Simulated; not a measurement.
ReB2:
Space group P6₃/mmc (No. 194); a = b = 2.910 Å, c = 7.496 Å, α = β = 90.00°, γ = 120.00°

| atom | site | symmetry | x | y | z |
|---|---|---|---|---|---|
| Re | 2c | -6m2 | 0.3333 | 0.6667 | 0.2500 |
| B | 4f | 3m. | 0.6667 | 0.3333 | 0.0476 |

Relaxed with PBE.

**Question.** Decompose the optical modes at the zone centre into irreducible representations, and say which are infrared and Raman allowed.

**Answer.** Point group 6/mmm: Γ_opt = A1g + A2u + 2B1g + B2u + E1g + E1u + 2E2g + E2u. Infrared: A2u, E1u. Raman: A1g, E1g, E2g.

**Question.** Assign frequencies (DFPT, the unnamed program at the PBE level (PAW)).

**Answer.** E2g 149, B1g 229, E2u 399, E1u 476, A2u 626, E1g 683, B2u 699, E2g 725, B1g 730, A1g 778 cm⁻¹.

Subscripts of B labels follow the axes of the standard setting.

Space group P6_3/mmc. The workflow started from a Materials Project entry (that database holds measured and hypothetical structures alike); the Crystallography Open Database files this formula in space group No. 194, but the cells were not matched. Whether it is the stable phase at ambient conditions was not checked. The cell was relaxed with PBE under the symmetry of its start; of distortions, only those at the zone centre were tested. The run is not spin-polarised. As this level gives no gap, phonon frequencies hold no LO–TO term and depend on the k-mesh and smearing (Fermi–Dirac, 0.1 eV here). Scalar-relativistic: spin–orbit coupling is off unless named, which matters more the heavier the elements.

Potentials: the later of the program's two PAW sets.
